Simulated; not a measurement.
RbBr (rock salt, Fm-3m) at seven volumes, DFT-PBE with PAW potentials, scaled uniformly. One row is withheld.

| V (Å³/atom) | P (GPa) | gap on the k-mesh (eV) |
|---|---|---|
| 39.316 | 1.41 | 4.43 |
| 40.612 | ? | ? |
| 41.908 | 0.39 | 4.26 |
| 43.204 | 0.00 | 4.19 |
| 44.500 | -0.33 | 4.12 |
| 45.796 | -0.60 | 4.06 |
| 47.092 | -0.83 | 4.00 |

Fit the shown pressures and predict the withheld one.

P = (3/2)B₀(x^(7/2) − x^(5/2))[1 + (3/4)(B′ − 4)(x − 1)] with x = (V₀/V)^(2/3). Least squares on the six rows gives V₀ = 43.201 Å³/atom, B₀ = 11.9 GPa, B′ = 4.89. At V = 40.612, x = 1.0421 and P = 0.86 GPa. The run itself gave 0.85 GPa.

Do the same for the gap.

A parabola in y = ln(V/V₀) gives E_g = 4.19 + (-2.4)y + (2)y² eV; at y = -0.0618 that is 4.34 eV. The run gave 4.34 eV.

Symmetry was held in the PBE relaxation; phonons on a q-mesh show no instability. Scalar-relativistic: spin–orbit coupling is off unless named, which matters more the heavier the elements.

Potentials: the later of the program's two PAW sets.
